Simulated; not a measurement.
Input:

Input:
```yaml
crystal:
  lattice:
    - [1.3749056711, -4.9798144768, 0.0]
    - [1.3749056711, 4.9798144768, 0.0]
    - [0.0, 0.0, 4.289980187]
  atoms:
    - { symbol: W, position: [0.6719261227, 0.3280738773, 0.25] }
    - { symbol: Ru, position: [0.9315612429, 0.0684387571, 0.25] }
    - { symbol: W, position: [0.3280738773, 0.6719261227, 0.75] }
    - { symbol: Ru, position: [0.0684387571, 0.9315612429, 0.75] }
kpoints:
  mp_grid: { grid: [15, 15, 10] }
  band_path:
    path:
      - [[0.0, 0.0, 0.0], [-0.5, 0.5, 0.0], [-0.2690572174, 0.7309427826, 0.0]]  # Γ-Y-C_0
      - [[0.2690572174, 0.2690572174, 0.0], [0.0, 0.0, 0.0], [0.0, 0.0, 0.5], [0.2690572174, 0.2690572174, 0.5]]  # Σ_0-Γ-Z-A_0
      - [[-0.2690572174, 0.7309427826, 0.5], [-0.5, 0.5, 0.5], [-0.5, 0.5, 0.0]]  # E_0-T-Y
      - [[0.0, 0.0, 0.0], [0.0, 0.5, 0.0], [0.0, 0.5, 0.5], [0.0, 0.0, 0.5], [-0.5, 0.5, 0.5]]  # Γ-S-R-Z-T
    npoints: 10
basis: { xc_grid: 2 }
hamiltonian:
  xc: pbesol
  pseudopotentials: { paw: { folder: ./paw }, kind: paw }
scf:
  n_extra_bands: 8
  convergence: { dr2_threshold: 0.0000000001 }
  occupations: { method: gaussian, width: 0.1 }
checkpoint: { write: metal.run }
output:
  forces: true
  stress: true
  eigenvalues: true
  cutoff_correction: 700 eV
  dos:
    e_range: [-15.0, 12.0]
    de: 0.05
    nscf_kmesh: { grid: [23, 23, 15] }
    projected: { site_lists: { cell: [Ru, W] } }
```

Output (shortened):

```
Pseudopotential: W, paw, valence charge 14
Pseudopotential: Ru, paw, valence charge 16
Functional definition: PBEsol
Crystal: 4 atoms, lattice volume = 58.745 Å³
Basis set: ecut = 420 eV, 1139 PW (Γ), exchange–correlation on 72×72×60 points (8 copies of the dense FFT grid, shifted against one another)
Bands: 38, of which v1, the nominal top of the filled ones, is band 30 counted from 1 (29 counted from 0)
Symmetry: 8 space group operations
Space group: Cmcm (ITA 63), of the structure as read, at distance tolerance 3.9e-5 Å
k-points: 384 of 2250
SCF iter   1: F=—  HF=-32149.394589 eV  |F-HF|=—  |Δ(HF+E_count)|=         —  Δρ=1.07e-1  dr2=7.71e0  ethr=3.10e-3  ⟨swp⟩=5.4  Hψ=57287  notcnv=0
preconditioner: auto → Kerker (q_TF=auto, 2.738 Å⁻¹)
SCF iter   2: F=—  HF=-32147.966841 eV  |F-HF|=—  |Δ(HF+E_count)|=    1.43e0  Δρ=5.19e-2  dr2=1.65e0  ethr=3.10e-3  ⟨swp⟩=2.1  Hψ=25131  notcnv=0  defer=771
SCF iter   3: F=—  HF=-32147.523822 eV  |F-HF|=—  |Δ(HF+E_count)|=   4.43e-1  Δρ=7.90e-3  dr2=3.33e-2  ethr=2.75e-3  ⟨swp⟩=2.0  Hψ=21155  notcnv=0  defer=771
SCF iter   4: F=—  HF=-32147.519829 eV  |F-HF|=—  |Δ(HF+E_count)|=   3.99e-3  Δρ=1.36e-3  dr2=9.03e-4  ethr=5.56e-5  ⟨swp⟩=2.4  Hψ=26665  notcnv=0  defer=733
SCF iter   5: F=—  HF=-32147.519642 eV  |F-HF|=—  |Δ(HF+E_count)|=   1.86e-4  Δρ=2.71e-4  dr2=6.59e-5  ethr=1.50e-6  ⟨swp⟩=2.0  Hψ=20330  notcnv=0  defer=733
SCF iter   6: F=—  HF=-32147.519621 eV  |F-HF|=—  |Δ(HF+E_count)|=   2.14e-5  Δρ=4.95e-5  dr2=2.86e-6  ethr=1.10e-7  ⟨swp⟩=1.1  Hψ=13879  notcnv=0  defer=733
SCF iter   7: F=—  HF=-32147.519620 eV  |F-HF|=—  |Δ(HF+E_count)|=   7.09e-7  Δρ=9.33e-6  dr2=9.97e-8  ethr=4.77e-9  ⟨swp⟩=1.2  Hψ=14267  notcnv=0  defer=733
SCF iter   8: F=—  HF=-32147.519620 eV  |F-HF|=—  |Δ(HF+E_count)|=   1.10e-8  Δρ=1.85e-6  dr2=2.09e-9  ethr=1.66e-10  ⟨swp⟩=2.0  Hψ=18222  notcnv=0  defer=733
SCF iter   9: F=-32147.519620 eV  HF=-32147.519620 eV  |F-HF|=5.09e-11  |Δ(HF+E_count)|=  2.95e-10  Δρ=3.66e-7  dr2=8.97e-11  ethr=1.00e-12  ⟨swp⟩=9.3  Hψ=54507  notcnv=0
SCF 1 converged in 9 iterations: F = -32147.519620 eV  dr2 = 8.97e-11
NSCF: frozen V_eff on 114 k-points
NSCF: frozen V_eff on 1152 k-points
SCF converged after 9 iterations
Free energy (F): -32147.519620 eV
Harris-Foulkes:  -32147.519620 eV  (|F-HF|=5.09e-11)
Internal energy: -32147.497690 eV  (E = F + TS)
E sigma→0 (E₀):  -32147.508655 eV
Entropy (-TS):   -0.021931 eV (-5.483 meV/atom)
Estimated correction to a cutoff of 700 eV: -0.008833 eV
Fermi energy:    22.502520 eV
--- Per-component energies (eV) ---
  E_band       = -288.299580
  E_kinetic    = 1766.522844
  E_local      = -3798.956005  (includes V_loc(G=0)·N_el)
  E_nonlocal   = 784.420321
  E_hartree    = 1377.601473
  E_xc         = -870.797263
  E_vxc        = -892.348704  (∫ρ·V_xc dr)
  E_paw        = -23783.029536  (= ΣΔE_a)
  E_vpaw       = -903.142923  (= ΣTr[D̂ρ^β])
  E_aug_tail   = 0.001569  (compensation charges beyond the density's cutoff)
  E_ewald      = -7624.211402
  E_core_change = 0.950309  (= ΣΔE_core)
  E_smearing   = -0.021931  (= −TS)
  E_closure    =  0.000000  (closes the sum)
  Σ components = -32147.519620   (vs F -32147.519620, Δ=0.00e0)
  [band-id]    e_kinetic+e_local+e_nonlocal+2·e_hartree+e_vxc+e_vpaw+e_augmentation_tail = -288.299952   (vs E_band -288.299580, Δ=-3.72e-4)
--- Forces (eV/Å), atoms counted from 1 ---
  atom   1  W      0.00000000     0.00003383     0.00000000
  atom   2  Ru     0.00000000     0.00016132     0.00000000
  atom   3  W      0.00000000    -0.00003383     0.00000000
  atom   4  Ru     0.00000000    -0.00016132     0.00000000
  max |Σ_I F_I| component: 0.00e0 eV/Å
--- Stress (GPa, compression-positive) ---
       -0.001867       0.000000       0.000000
        0.000000       0.004414       0.000000
        0.000000       0.000000      -0.002311
  P = ⅓ Tr σ = 0.0001 GPa (0.001 kbar)
--- Band table (eV; the first three rows and the last of 384) ---
  k-point 0: bands = ["-51.2824", "-51.2343", "-50.1411", "-50.0352", "-20.5710", "-20.3198", "-20.1391", "-19.9224", "-19.8207", "-19.7259", "-15.6463", "-15.5487", "-15.3670", "-15.2906", "-15.0784", "-14.9680", "13.7587", "16.3298", "17.6340", "18.0114", …
  k-point 1: bands = ["-51.2810", "-51.2353", "-50.1388", "-50.0380", "-20.5666", "-20.3323", "-20.1315", "-19.9201", "-19.8182", "-19.7281", "-15.6470", "-15.5494", "-15.3631", "-15.2961", "-15.0760", "-14.9710", "13.8799", "16.3165", "17.5571", "17.6545", …
  k-point 2: bands = ["-51.2771", "-51.2382", "-50.1319", "-50.0462", "-20.5543", "-20.3647", "-20.1087", "-19.9179", "-19.8111", "-19.7344", "-15.6472", "-15.5535", "-15.3534", "-15.3091", "-15.0690", "-14.9797", "14.2302", "16.2400", "17.2546", "17.6250", …
  k-point 383: bands = ["-51.2543", "-51.2543", "-50.0932", "-50.0932", "-20.4499", "-20.4499", "-19.9794", "-19.9794", "-19.7724", "-19.7724", "-15.6634", "-15.6634", "-15.3394", "-15.3394", "-15.0249", "-15.0249", "16.5572", "16.5572", "17.4449", "17.4449", …
```

Cost: around 3 core-minutes (rough) on shared cores.

The start of the workflow was typed in or built on a structure type; neither database checked (COD, Materials Project) lists it. Its standing as an ambient phase is unchecked. The PBEsol relaxation kept the symmetry of its start; its stability against distortions is not shown here. No spin polarisation was allowed. Its formation energy is positive at this level, so the cell may be metastable or incomplete. Scalar-relativistic: spin–orbit coupling is off unless named, which matters more the heavier the elements.

Potentials: the earlier of the program's two PAW sets. The files were generated under PBE; for other functionals the program regenerates the frozen cores, and for LDA and PBEsol the local potential too.

The program is a plane-wave DFT code.
